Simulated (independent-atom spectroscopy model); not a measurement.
**LiCo₂NiO₆: microprobe k-ratios**

Material: LiCo₂NiO₆, density 4.476 g/cm³ (from a DFT-relaxed cell). k-ratios are calculated against notional pure-element standards by Monte Carlo with 8000 tracks; absorption is included, secondary fluorescence is not, and H to Be give no line. Absorption of lines under 1 keV comes from tables that are poor there, so their k-ratios are uncertain by tens of per cent; lines near an edge of the matrix are ill-defined too.

Input settings:

```yaml
task: "epma"
elements: ["Li", "Co", "Ni", "O"]
counts: [1, 2, 1, 6]
density: 4.476   # g/cm^3
beam_energy: 25.0   # keV
take_off_angle: 40   # deg
```

Beam 25 keV at normal incidence, take-off angle 40°.

```csv
line,mass share (%),k-ratio,k / mass fraction,escaping fraction,mean depth (nm)
Co Kα,42.2,0.387,0.92,0.97,810
Ni Kα,21.0,0.200,0.95,0.98,790
O Kα,34.3,0.200,0.58,0.21,1000
```

Run: 0.81 s of CPU time on 1 thread of Intel(R) Xeon(R) Processor @ 2.60GHz (shared host), peak memory 0.87 GiB. The time includes the standards where they had not yet been cached.
